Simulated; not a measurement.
# Stopping power against signal size

Screening note. A room-temperature photon detector needs heavy atoms to stop the photon, a gap wide enough for low dark current and narrow enough for many carriers.

CdTe serves as the reference. Photon energy 140 keV. Assumed: pair-creation energy 2.8 E_g + 0.6 eV (Klein's empirical rule), Fano factor 0.1, photoelectric stopping ∝ Z⁴ per atom, which holds roughly here since the photon lies above the K edge of every element up to Bi. The spin–orbit shift found at the semilocal level is added to the hybrid gap.

**Data**

Where the numbers come from: HSE06 gap: HSE06 on the r²SCAN cell, no spin–orbit coupling; spin–orbit shift: r²SCAN, with minus without spin–orbit coupling; Z_eff: fourth root of the mean Z⁴ of the formula; volume per atom: r²SCAN, relaxed cell. The D4 dispersion term is added in values of the rows HfNBr (Pmmn, oP6), HgBr (I4/mmm, tI8).

Model: gap = HSE06 + shift; w = 2.8 E_g + 0.6 eV; pairs = photon energy/w; width = 2.355 √(F w E); stopping per length ∝ Z_eff⁴/V.

| crystal | HSE06 gap (eV) | spin–orbit shift (eV) | Z_eff | V (Å³/atom) | gap estimate (eV) | pair energy (eV) | pairs | Fano-limited width (eV) | stopping (relative) |
|---|---|---|---|---|---|---|---|---|---|
| HfNBr (Pmmn, oP6) | 3.23 | 0.01 | 55.5 | 21.38 | 3.240 | 9.672 | 14500 | 867 | 2.5 |
| HgBr (I4/mmm, tI8) | 2.89 | −0.01 | 67.9 | 30.68 | 2.880 | 8.664 | 16200 | 820 | 3.9 |
| Ba2CaMoO6 (Fm-3m, cF40) | 3.46 | −0.01 | 38.9 | 14.77 | 3.450 | 10.260 | 13600 | 893 | 0.87 |
| CuAlBr4 (P-42c, tP12) | 3.95 | −0.02 | 32.6 | 29.32 | 3.930 | 11.604 | 12100 | 949 | 0.22 |
| CdTe (zinc blende), reference | 1.51 | −0.26 | 50.1 | 35.25 | 1.250 | 4.100 | 34100 | 564 | 1.00 |
| Cs2AgBiBr6 (Fm-3m) | 2.14 | −0.29 | 53.1 | 36.50 | 1.850 | 5.780 | 24200 | 670 | 1.22 |

Runs started from generated or typed cells of the structure named: CdTe. Not checked to be the ambient phase: HfNBr (Pmmn, oP6); HgBr (I4/mmm, tI8); Ba2CaMoO6 (Fm-3m, cF40); CuAlBr4 (P-42c, tP12). Spin–orbit coupling is left out unless named.

**Worked example**

For CuAlBr4 (P-42c, tP12), step by step:

- E_g = 3.95 + (−0.02) = 3.930 eV
- w = 2.8 × 3.930 + 0.6 = 11.604 eV
- pairs: 140000/11.604 = 12100
- Fano-limited width: 2.355 × √(0.1 × 11.604 × 140000) = 949 eV
- relative stopping: (32.6/50.1)⁴ × 35.25/29.32 = 0.22

**Result**

By relative stopping (highest first): HgBr (I4/mmm, tI8) (3.9 ± 0.78), HfNBr (Pmmn, oP6) (2.5 ± 0.50), Cs2AgBiBr6 (1.22 ± 0.24) ≈ CdTe (1.00 ± 0.20) ≈ Ba2CaMoO6 (Fm-3m, cF40) (0.87 ± 0.17), CuAlBr4 (P-42c, tP12) (0.22 ± 0.044). The ± follows from allowances picked for this note (volume per atom 1 %, 20 % for the model), carried to first order and added in quadrature, each row's own inputs moving alone; ≈ joins neighbours closer than their two ± added in quadrature. 2 of the 5 others clearly beat the reference on this figure.

The trade-off between high relative stopping and low pair energy leaves these rows undominated: CdTe (1.00, 4.100); Cs2AgBiBr6 (1.22, 5.780); HgBr (I4/mmm, tI8) (3.9, 8.664). The reference is on the front.

The usual expectation is that volume per atom rises with Z_eff (heavy ions are large, which takes back part of the gain in stopping). These rows show no such trend (rank correlation 0.26 over 6 rows); without HfNBr (Pmmn, oP6) it is 0.60.

**Caveats**

Only gap estimates over 1.2 eV were drawn, for low dark current. Only the photoelectric part is compared; Compton scattering adds to the stopping, most in the lighter rows, and below a K edge the order can change altogether. Trapping and ion migration, which decide whether charge is collected, are not computed. Where several phases of a formula are at hand, those over 0.1 eV/atom above the lowest were not drawn (by r²SCAN where it compared them, else by the largest value; a layered or molecular lowest phase counts only with a dispersion term); other phases could lie lower still. Rows are perfect crystals in the structures named, stable or not; films, defects and interfaces will differ. The rows are a sample and no shortlist: familiar crystals first, some related and some not, whatever their agreement with measurement; tables with many equal figures were not kept. Limits of the draw: gap of 1.2 to 4 eV, Z_eff over 30, shift under 0.8 eV; no phases known only at other temperatures or pressures; no unfamiliar magnets, and cubic perovskites only if shown or known to be stable. As a rule kept out of such tables: 4f compounds, open-shell compounds run without a Hubbard term, cells found unstable in the tests at hand, cells close to a higher symmetry, and runs set to a pressure or over 12 % in volume from the crystal's fullest run.
